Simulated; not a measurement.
Fe3Si:
```
CELL_PARAMETERS angstrom
      0.00000     2.80994     2.80994
      2.80994     0.00000     2.80994
      2.80994     2.80994     0.00000
ATOMIC_POSITIONS crystal
  Fe 0.75000 0.75000 0.75000
  Fe 0.25000 0.25000 0.25000
  Fe 0.50000 0.50000 0.50000
  Si 0.00000 0.00000 0.00000
```
The run started spin-polarised and ended ferromagnetic.

Relaxed with r²SCAN.

Problem. Map the spin density (μB/Å³) on the plane through (0.750, 0.750, 0.750) spanned by u = [1, 0, 0] and v = [-1, 1, 1] in lattice vectors, from DFT-r²SCAN with PAW potentials.

Solution. x is the fraction of u, y of v (the angle between them is 90°; rows are the nearest grid lines); atoms in the plane: Fe at (0.00, 0.00), Fe at (0.00, 0.50), Fe at (0.50, 0.75), Si at (0.50, 0.25).
```
y \ x    0.000   0.100   0.200   0.250   0.350   0.450   0.550   0.650   0.750   0.800   0.900    1.00
------  ------  ------  ------  ------  ------  ------  ------  ------  ------  ------  ------  ------
1.00      5.79    1.88   0.162   0.039  -0.021  -0.019  -0.019  -0.021   0.039   0.162    1.88    5.79
0.929     2.06   0.683   0.047  -0.003  -0.002   0.078   0.078  -0.002  -0.003   0.046   0.683    2.06
0.857    0.214   0.075  -0.012  -0.013   0.091   0.825   0.826   0.091  -0.013  -0.012   0.075   0.214
0.786   -0.009  -0.022  -0.018   0.025   0.511    3.91    3.91   0.511   0.025  -0.018  -0.022  -0.009
0.679    0.049   0.009  -0.019   0.003   0.227    1.92    1.92   0.227   0.003  -0.019   0.009   0.049
0.607    0.795   0.264   0.008  -0.015   0.034   0.253   0.253   0.034  -0.015   0.008   0.265   0.795
0.536     4.30    1.41   0.112   0.019  -0.017   0.007   0.007  -0.017   0.019   0.112    1.41    4.30
0.464     4.30    1.36   0.148   0.046  -0.019  -0.027  -0.027  -0.019   0.046   0.148    1.36    4.30
0.393    0.795   0.294   0.066   0.025  -0.013  -0.026  -0.026  -0.013   0.025   0.066   0.294   0.795
0.321    0.049   0.026   0.001  -0.005  -0.010  -0.009  -0.009  -0.010  -0.005   0.001   0.026   0.049
0.214   -0.009  -0.012  -0.015  -0.016  -0.011  -0.005  -0.005  -0.011  -0.016  -0.015  -0.012  -0.009
0.143    0.214   0.104   0.029   0.010  -0.011  -0.018  -0.018  -0.011   0.010   0.029   0.103   0.214
0.0714    2.06   0.676   0.105   0.039  -0.016  -0.029  -0.029  -0.016   0.039   0.105   0.677    2.06
0.000     5.79    1.88   0.162   0.039  -0.021  -0.019  -0.019  -0.021   0.039   0.162    1.88    5.79
```

The density is the valence pseudo-density with augmentation charge, so density and ELF within about 1 Å of a nucleus are not all-electron values.

Space group Fm-3m. The workflow started from a Materials Project entry (that database holds measured and hypothetical structures alike); the Crystallography Open Database files this formula in space group No. 225, but the cells were not matched. Its standing as an ambient phase is unchecked. The cell was relaxed with r²SCAN under the symmetry of its start; its stability against distortions is not shown here. The final state is ferromagnetic, the only order run, not a proven ground state. Other orbital occupations within this spin state were not tried. For itinerant 3d metals, meta-GGAs of the SCAN family and hybrids are commonly reported to give too large moments.

Potentials: the later of the program's two PAW sets.
